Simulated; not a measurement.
## What a change of settings does to a run on HfPt

Structure from Materials Project entry mp-1007691 (possibly hypothetical), not relaxed further.

First run: DFT, r2SCAN, PAW with the program's default frozen-core files, scalar-relativistic.

Command: `dft run input.yaml --threads 1 --pin off --max-ram 4096MiB --backend cpu --events-out ev --progress --plain --runs-dir out` The run took 2.2 min on 1 thread of Intel(R) Xeon(R) 6975P-C (Granite Rapids) (shared host), peak memory 1.4 GiB.

```yaml
crystal:
  lattice:
    - [1.68485451, -5.16014616, 0.0]
    - [1.68485451, 5.16014616, 0.0]
    - [0.0, 0.0, 4.2631372]
  atoms:
    - { symbol: Hf, position: [0.85769377, 0.14230623, 0.75] }
    - { symbol: Hf, position: [0.14230623, 0.85769377, 0.25] }
    - { symbol: Pt, position: [0.59311658, 0.40688342, 0.75] }
    - { symbol: Pt, position: [0.40688342, 0.59311658, 0.25] }
kpoints:
  mp_grid: { grid: [13, 13, 10] }
  band_path:
    path:
      - [0.0, 0.0, 0.0]
      - [-0.5, 0.5, 0.0]
      - [-0.2766526755, 0.7233473245, 0.0]
      - [0.2766526755, 0.2766526755, 0.0]
      - [0.0, 0.0, 0.0]
      - [0.0, 0.0, 0.5]
      - [0.2766526755, 0.2766526755, 0.5]
      - [-0.2766526755, 0.7233473245, 0.5]
      - [-0.5, 0.5, 0.5]
    npoints: 14
scf:
  occupations: { method: fermi_dirac, width: 0.08 }
hamiltonian:
  xc: r2scan
  pseudopotentials: { kind: paw }
output:
  forces: true
  stress: true
  eigenvalues: true
  efg: { contact_densities: true }
  populations: true
  bader: true
  dos: { projected: true, de: 0.2, e_range: [-14, 8] }
  write_density: true
  write_potential: true
  elf: true
  volumetric_format: npy
```

Result: converged; pressure 1.34 GPa; largest force 0.085 eV/Å; no gap on the k mesh; 9 SCF iterations.

No spin–orbit coupling, which matters for the heavy atoms here.

The input is then changed:

```diff
@@ -28,4 +28,5 @@
   xc: r2scan
   pseudopotentials: { kind: paw }
+  hubbard: { sites: [{ species: Hf, l: d, u_eff: 6.0 }], double_counting: fll }
 output:
   forces: true
@@ -34,9 +35,5 @@
   efg: { contact_densities: true }
   populations: true
-  bader: true
-  dos: { projected: true, de: 0.2, e_range: [-14, 8] }
-  write_density: true
-  write_potential: true
-  elf: true
-  volumetric_format: npy
+basis:
+  ecutwfc: "22.0 Ry"
```

(1) What does the second run give?

## Answers

(1) It converged; pressure 11.27 GPa; largest force 0.243 eV/Å; no gap on the k mesh; 11 SCF iterations.
